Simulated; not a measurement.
CsI:
```xyz
2
Lattice="4.6664 0.0000 0.0000 0.0000 4.6664 0.0000 0.0000 0.0000 4.6664" Properties=species:S:1:pos:R:3 pbc="T T T"
Cs     0.0000     0.0000     0.0000
I      2.3332     2.3332     2.3332
```

Relaxed with PBE.

Task: Give charges and volumes of the independent atoms from Bader basins, plane-wave PAW PBE.

Result: 

| atom | Bader charge (e) | Bader volume (Å³) |
|---|---|---|
| Cs1 | +0.81 | 42.4 |
| I2 | -0.81 | 59.2 |

Space group Pm-3m (CsCl type). Symmetry was held in the PBE relaxation. Spin–orbit coupling is left out wherever it is not named.

Potentials: the later of the program's two PAW sets.
